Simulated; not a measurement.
A slice through hypothetical GaSb (rock salt). The slice is one period of a {100} plane (indices of the conventional cell) through atoms, with edges u (4.03 Å) and v (4.03 Å, at 90° to u); positions are given as fractions (u, v).

Calculation: PBEsol (plane waves to 420 eV, PAW, scalar-relativistic). k mesh 14×14×14. Inside the PAW spheres the values are not all-electron values, and peaks at nuclei hang on which shells count as valence. GaSb was placed on the rocksalt prototype; in this space group it isn't among the measured cells at hand, so it is a hypothetical phase, unless it forms under other conditions; the measured ambient cells at hand have space group No. 216. GaSb was relaxed with its symmetry unable to fall. Spin-orbit coupling is left out, though Sb is heavy.

```
|%%##*+=-::..         ..::-=+*##%|
|%##*+==-::..         ..::-==+*##|
|##**+=--::..         ..::--=+**#|
|**++=--::....       ....::--=++*|
|++==--:::....       ....:::--==+|
|==---::::...............::::---=|
|----::::.................::::---|
|:::::::........:::........::::::|
|::::........:::::::::........:::|
|..........::::-----::::.........|
|..........::--=====--::.........|
|    .....::--=++*++=--::.....   |
|      ...::-=+*###*+=-::...     |
|      ...:-=+*#%%%#*+=-:...     |
|      ..::-=+#%@@@%#+=-::..     |
|      ..::-=*#%@@@%#*=-::..     |
|      ..::-=+#%@@@%#+=-::..     |
|      ...:-=+*#%%%#*+=-:...     |
|      ...::-=+*###*+=-::...     |
|    .....::--=++*++=--::.....   |
|..........::--=====--::.........|
|..........::::-----::::.........|
|::::........:::::::::........:::|
|:::::::........:::........::::::|
|----::::.................::::---|
|==---::::...............::::---=|
|++==--:::....       ....:::--==+|
|**++=--::....       ....::--=++*|
|##**+=--::..         ..::--=+**#|
|%##*+==-::..         ..::-==+*##|
|%%##*+=-::..         ..::-=+*##%|
|%%%#*+=-::..         ..::-=+*#%%|
```
Scale: ten equal steps from -1.05 (start of ' ') to 1.71 (end of '@'), in the order ' .:-=+*#%@'. Values: log₁₀ of the valence density in e/Å³. The map has 32 points along u (one character each, u = 0 at the left) and 32 along v (v = 0 in the bottom row). The scale is logarithmic, as a density can span decades between atoms and voids.

Task: Where are the atoms on this slice, and which are they?

Result: Sb at (0.00, 0.00); Ga at (0.50, 0.50).
